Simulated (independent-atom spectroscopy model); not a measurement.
Calculated: angle-resolved photoelectron peak ratio of a uniform film on a substrate, with effective attenuation lengths from TPP-2M inelastic mean free paths (nominal band gaps) corrected for elastic scattering by the single-scattering albedo, Dirac-Hartree-Slater cross sections, magic-angle geometry in the dipole approximation. Angles are from the surface normal. Film Ga₂O₃ (5.63 g/cm³) on InP (4.81 g/cm³), photon energy 1486.7 eV, peaks Ga 2p3/2 (film) and In 3d5/2 (substrate).

Attenuation lengths: 0.727 nm for the film peak in the film, 1.66 nm for the substrate peak in the film and 1.98 nm in the substrate.

Q: The model is R = R∞·[1 − exp(−d/(L_f cos θ))]/exp(−d/(L_s cos θ)), with L_f and L_s the lengths of the film and substrate peaks in the film, and R∞ = 1.088 the ratio of the two bulk signals. How thick is the film?

```tsv
emission angle (°)	film/substrate ratio
0	2.73
10	2.78
20	2.96
30	3.30
40	3.93
45	4.44
50	5.19
55	6.35
```

A: d = 1.7 nm. At normal emission 1 − exp(−d/L_f) = 0.904 and exp(−d/L_s) = 0.360, which gives R ≈ 2.73.
